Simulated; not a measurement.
Formation energy of PaS (NiAs-type structure)

Method: LDA, scalar-relativistic; collinear spin; PAW, 420 eV, 10×10×4 k-mesh, Gaussian smearing of 0.05 eV. The datasets are the program's generated set soft_2.

This is a trial structure: such lanthanide and actinide compounds mostly take the rock-salt structure.

Symmetry: P6_3/mmc, No. 194, hexagonal system. Conventional cell: a = 3.425 Å, b = 3.425 Å, c = 7.769 Å, α = 90.00°, β = 90.00°, γ = 120.00°. Around Pa (site symmetry -3m) lie 6 S at 2.77 Å. Around S (site symmetry -6m2) lie 6 Pa at 2.77 Å. (Neighbours are counted to 15 % beyond the shortest distance.)

The elements were computed in their standard states with the same datasets, cutoff and functional (metals past bismuth relaxed, though not below 94.5 % of their measured volumes, the rest of the way estimated from pressure and bulk modulus). Total energies depend on the potentials used, so only differences within one code and one set of settings carry meaning.

Energy of the relaxed cell (4 atoms, smearing extrapolated to zero): -28302.898 eV. Elements, in eV/atom: Pa -13278.857, S -869.492.

**Question.** What is the formation energy?

**Answer.** [-28302.898 − (2 × -13278.857 + 2 × -869.492)] / 4 = -1.55 eV/atom, or -150 kJ per mole of atoms.

The value is for 0 K, without zero-point energy. Uncorrected semilocal values for oxides, chalcogenides and halides often miss by tenths of an eV an atom. A negative value shows stability against the elements alone, not against other compounds or structures.

Spin–orbit coupling, which matters for such heavy elements, is left out. The run wasn't fully tested for a lower electronic state. The starting moments died out; a magnetic state reached from other starts isn't excluded.

Cost: 5 of the runs behind this (inputs of 4 atoms) needed 29 to 36 s of wall time each (median 32 s), on 4 threads (processor not recorded). Launch command: `dft run input.yaml --threads 4 --pin off --max-ram 4096MiB --backend cpu --events-out ev --progress --plain --runs-dir out`. The program was a development build.
